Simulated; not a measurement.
**MoP structure problem**

The cell below is in an arbitrary setting: basis, origin, orientation and order of atoms are not standard.

```cif
data_MoP
_chemical_formula_sum 'Mo1 P1'
_space_group_name_H-M_alt 'P 1'
_space_group_IT_number 1
_cell_length_a 4.24654
_cell_length_b 4.24654
_cell_length_c 3.00276
_cell_angle_alpha 90.000
_cell_angle_beta 135.000
_cell_angle_gamma 60.000
loop_
_space_group_symop_operation_xyz
  'x, y, z'
loop_
_atom_site_label
_atom_site_type_symbol
_atom_site_fract_x
_atom_site_fract_y
_atom_site_fract_z
_atom_site_occupancy
Mo1 Mo 0.71804 0.90578 0.04386 1
P1 P 0.71804 0.40578 0.54386 1
```

### Question
Find the space group, the conventional cell and the occupied Wyckoff positions.

### Answer
Cubic, point group m-3m, Pearson symbol cP2, CsCl type structure; the primitive cell holds 2 atoms. Sites, in one of the equivalent choices of origin:

Space group Pm-3m (No. 221); a = 3.003 Å, b = 3.003 Å, c = 3.003 Å, α = 90.00°, β = 90.00°, γ = 90.00°

```
atom  site  symmetry       x       y       z
----  ----  --------  ------  ------  ------
Mo      1a      m-3m  0.0000  0.0000  0.0000
P       1b      m-3m  0.5000  0.5000  0.5000
```

Cell and atoms are relaxed ones (PBE, not spin-polarised, no dispersion term). These elements were put into this structure type; it need not be a real phase. By spglib and pymatgen, symprec 0.01 Å.
